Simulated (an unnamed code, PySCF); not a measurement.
Problem. A design asks for highest occupied level -11 to -7.6 eV (B3LYP/def2-TZVPD, PySCF); atomisation energy 330 to 480 kcal/mol (CCSD(T)/CBS(cc-pV(Q+d)Z,cc-pV(5+d)Z) + [CCSDT(Q) - CCSD(T)]/cc-pV(D+d)Z + core + X2C, the unnamed code); dipole moment 0.97 to 1.4 D (B3LYP/def2-TZVPD, PySCF). Which of the computed substances qualify?

Solution. One answer among several that fit: 

```json
[
 {"substance": "HCl2FSi (SMILES F[SiH](Cl)Cl)", "highest occupied level": "-9.40 eV", "atomisation energy": "420.0 kcal/mol", "dipole moment": "1.16 D", "conditions": "gas phase, geometry ωB97X-D3(BJ)/def2-SVP; electronic, to ground-state atoms. No spin-orbit coupling"}
]
```

Stability and synthesis are not judged here.
